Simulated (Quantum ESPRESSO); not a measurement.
```xyz
5
Lattice="3.5155 0.0000 0.0000 -1.7578 3.0445 0.0000 0.0000 0.0000 4.6430" Properties=species:S:1:pos:R:3 pbc="T T T"
Cd     0.0000     0.0000     0.0000
H      1.7578     1.0148     2.5981
H      0.0000     2.0297     2.0449
O      1.7578     1.0148     3.5257
O      0.0000     2.0297     1.1172
```
The cell was made here from a computed Materials Project entry: H2 and its equivalents moved by 0.04 Å along (0.00, 0.00, 1.00), space group kept. The parent is Cd(HO)2 in P-3m1; whether this form has been observed was not checked. Stability against distortions was not tested.

A lattice sum over point charges, one formal value an element (Cd +2, H +1, O -2), with no Sternheimer factor, costs far less than a self-consistent run. Taken along the main axis of each site's self-consistent tensor, it gives:

| site | V along that axis, point charges (a.u.) |
|---|---|
| Cd (atom 1) | 0.040 |
| H (atoms 2, 3) | -0.761 |
| O (atoms 4, 5) | 0.346 |

Question: How do the values of the PAW reconstruction of the field gradient on a scalar-relativistic PBE ground state (a modified build of Quantum ESPRESSO, JTH datasets) compare?

Answer: 
```tsv
site	Vzz, PAW (a.u.)	PAW over point charges
Cd	0.409	10
H	0.588	-0.8
O	1.039	3.0
```
Along that axis the sign differs on H.  Cores are frozen. Against all-electron runs on small test molecules, this scheme's |Vzz| missed by −3 to +1 % on H, −2 to +6 % on O. Cd had no test against all-electron runs.
